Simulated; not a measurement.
Fields on a plane of TiPbO3 (tetragonal-perovskite type, space group P4mm)

```xyz
5
Lattice="3.8419 0.0000 0.0000 0.0000 3.8419 0.0000 0.0000 0.0000 4.4871" Properties=species:S:1:pos:R:3 pbc="T T T"
Ti     1.9210     1.9210     2.1316
Pb     0.0000     0.0000     0.1059
O      1.9210     1.9210     3.8729
O      1.9210     0.0000     1.6697
O      0.0000     1.9210     1.6697
```

The slice is a (010) plane (indices of the conventional cell) through the point (0.000, 0.000, 0.024) (fractional), spanned by u = [100] and v = [001] in vectors of this cell: u (3.84 Å) and v (4.49 Å, at 90° to u). It covers one period; positions are fractions (u, v).

Atoms on it: Pb at (0.00, 0.00); O at (0.50, 0.35).

Method: r2SCAN (plane waves to 500 eV, PAW, scalar-relativistic). k mesh 9×9×8. Near the nuclei the fields are pseudised (PAW); where an atom keeps semicore shells as valence, they peak there. Spin-orbit coupling is left out, though Pb is heavy. TiPbO3 is run without spin polarisation. TiPbO3 was relaxed with its symmetry unable to fall.

```
|                                          |
|                                          |
|          ..                    ..        |
|        ....                    ....      |
|  ..........                    ..........|
|..........                        ........|
|......                                ....|
|                                          |
|                                          |
|                                          |
|                                          |
|                                          |
|                ....    ....              |
|            ..::====....====::..          |
|            ::==%%##::::##%%==::          |
|          ..::++@@@@----@@@@++::..        |
|        ....::++%%##====##%%++::....      |
|............::--====----====--::..........|
|  ............::::::....::::::............|
|        ..........        ..........      |
|          ....                ....        |
|                                          |
|                                          |
|                                          |
```
Scale: ten equal steps from 0.000 (start of ' ') to 0.079 (end of '@'), in the order ' .:-=+*#%@'. Values: density of the lowest conduction band (whole band as if filled, smooth part) in e/Å³. The map has 21 points along u (two characters each, u = 0 at the left) and 24 along v (v = 0 in the bottom row). 

```
|xxxxxxxx      ..++**####**++..      xxxxxx|
|xxxxxxxx      ::++########++::      xxxxxx|
|xxxxxx        --**##%%%%##**--        xxxx|
|            ::++####%%%%####++::          |
|          ::==**##%%%%%%%%##**==::        |
|      ..--==**##%%%%@@@@%%%%##**==--..    |
|::::--==++**##%%%%@@@@@@@@%%%%##**++==--::|
|++++****##%%%%@@@@@@@@@@@@@@@@%%%%##****++|
|######%%%%%%@@@@@@@@@@@@@@@@@@@@%%%%%%####|
|%%%%%%@@@@@@@@@@@@@@@@@@@@@@@@@@@@@@@@%%%%|
|@@@@@@@@@@@@@@@@%%%%%%%%%%%%@@@@@@@@@@@@@@|
|@@@@@@@@@@@@@@%%##  xxxx  ##%%@@@@@@@@@@@@|
|@@@@@@@@@@@@%%**xxxxxxxxxxxx**%%@@@@@@@@@@|
|%%%%@@@@@@@@%%  xxxxxxxxxxxx  %%@@@@@@@@%%|
|######%%%%%%##xxxxxxxxxxxxxxxx##%%%%%%####|
|++++****####**xxxxxxxxxxxxxxxx**####****++|
|....--==++****xxxxxxxxxxxxxxxx****++==--..|
|        ::++++--xxxxxxxxxxxx--++++::      |
|          ::==++--xxxxxxxx--++==::        |
|            ::++**##****##**++::          |
|xxxxxx        ==**########**==        xxxx|
|xxxxxxxx      ::**##%%%%##**::      xxxxxx|
|xxxxxxxx      ..++##%%%%##++..      xxxxxx|
|xxxxxxxx      ..==**####**==..      xxxxxx|
```
Scale: ten equal steps from 1.00 (start of ' ') to 9.58 (end of '@'), in the order ' .:-=+*#%@'. Values: electrostatic potential energy of an electron, from the cell's mean, in eV. The map has 21 points along u (two characters each, u = 0 at the left) and 24 along v (v = 0 in the bottom row). Points within 0.7 Å of a nucleus are blanked (x), as the pseudised field means little there. Values under 1 eV are set to 1. The zero, the cell's mean, hangs on the PAW cores.

Element round which the density of the highest valence band (whole band, smooth part) is largest on this plane: O. Element round which the density of the lowest conduction band (whole band as if filled, smooth part) is largest on this plane: O.
